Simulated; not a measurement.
# Si4B and its competing phases

All numbers below come from DFT PBE, scalar-relativistic, plane waves, PAW. Settings: cutoff 420 eV, Γ-centred meshes spaced at most about 0.3 Å⁻¹, and about 0.25 Å⁻¹ or finer for metals (2π included), Gaussian smearing. No spin polarisation.

Energies over the elements count from the elements' standard structures at the same level, with no fitted energy shifts.

These are static total energies at zero pressure.

The competitors are the elements and 2 reference phases of this chemical system (from databases or known types: SiB3, SiB6), relaxed at the same level; other known phases may be missing.

The candidate was reached from: random cell.

```xyz
5
Lattice="4.0770 0.0000 0.0000 -2.0385 3.5308 0.0000 0.0000 0.0000 6.5747" Properties=species:S:1:pos:R:3 pbc="T T T"
Si    0.0000    0.0000    1.3916
Si    0.0000    0.0000    5.1831
Si    0.0000    2.3538    0.0000
Si    2.0385    1.1769    0.0000
B     0.0000    0.0000    3.2873
```

Task: Is it stable, and against what?

Result: Not stable. Its formation energy is 1.027 eV/atom. The lowest competing mixture at this composition is this:

```json
{"phase": "Si", "space group": "-", "source": "element", "share of atoms": "0.7333", "ΔE_f (eV/atom)": "-0.0007"}
{"phase": "SiB3", "space group": "Imma (No. 74)", "source": "Materials Project", "share of atoms": "0.2667", "ΔE_f (eV/atom)": "-0.040"}
```

The lowest database cell of Si (-0.0007) lies slightly below the reference, hence the non-zero entry.

The mixture lies at -0.011 eV/atom, and the candidate lies 1.04 eV/atom above it. The candidate matches no cell in the subsets of the Crystallography Open Database and the Materials Project at hand. The margin is far too high for a likely synthesis. It holds Si–Si nets (shortest 2.35 Å).
